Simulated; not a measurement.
Si3N4:
```
CELL_PARAMETERS angstrom
      7.60550     0.00000     0.00000
     -3.80275     6.58656     0.00000
      0.00000     0.00000     2.90564
ATOMIC_POSITIONS crystal
  Si 0.23063 0.82458 0.75000
  Si 0.76937 0.17542 0.25000
  Si 0.40604 0.23063 0.25000
  Si 0.59396 0.76937 0.75000
  Si 0.17542 0.40604 0.75000
  Si 0.82458 0.59396 0.25000
  N  0.33333 0.66667 0.75000
  N  0.66667 0.33333 0.25000
  N  0.96874 0.66969 0.75000
  N  0.03126 0.33031 0.25000
  N  0.29905 0.96874 0.25000
  N  0.70095 0.03126 0.75000
  N  0.33031 0.29905 0.75000
  N  0.66969 0.70095 0.25000
```

Relaxed with r²SCAN.

Problem. Give charges and volumes of the independent atoms from Bader basins, DFT-r²SCAN with PAW potentials.

Solution. 

```
atom  Bader charge (e)  Bader volume (Å³)
----  ----------------  -----------------
Si1              +3.21                3.1
N7               -2.40               14.5
N9               -2.41               16.3
```

Space group P6_3/m. Symmetry was held in the r²SCAN relaxation; phonons on a q-mesh show no instability.

Potentials: the earlier of the program's two PAW sets. The files were generated under PBE; for other functionals the program regenerates the frozen cores, and for LDA and PBEsol the local potential too.
